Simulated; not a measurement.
Formation energies at 0 K from PBEsol in a plane-wave PAW code, against the elements in the same set-up, with no fitted corrections:

```
phase                                         ΔH_f (eV/atom)
--------------------------------------------  --------------
Y5Si3, P6_3/mcm (Y on 6g, Y on 4d, Si on 6g)          -0.768
YSi2, I4_1/amd (Y on 4a, Si on 8e)                    -0.632
Y3Si5, P-62m (Y on 3f, Si on 2d, Si on 3g)            -0.775
YSi, Cmcm (Y on 4c, Si on 4c)                         -0.930
```

Is YSi, Cmcm (Y on 4c, Si on 4c) stable against these phases and the elements?

The lowest competing mixture is 0.50 Y5Si3 + 0.50 Y3Si5 (fractions of atoms) at -0.771 eV/atom, so it lies 158 meV/atom below it and is stable within this set. The full set behind this holds at least three quarters of the ordered compounds of these elements in the selection from the Crystallography Open Database that was checked; others could change the result.

Typed or built starts, not in the databases checked: Y3Si5, P-62m (Y on 3f, Si on 2d, Si on 3g). Standing as an ambient phase not checked: YSi, Cmcm (Y on 4c, Si on 4c); Y5Si3, P6_3/mcm (Y on 6g, Y on 4d, Si on 6g); YSi2, I4_1/amd (Y on 4a, Si on 8e). All cells were relaxed under the symmetry of their starts (and spin orders); stability against distortions was not tested throughout. Rows with no word on spin ran without spin polarisation. Spin–orbit coupling is left out wherever it is not named.

Potentials: the later of the program's two PAW sets.

Formation energies count from the lowest solids of the elements computed at the same level, not from gases.
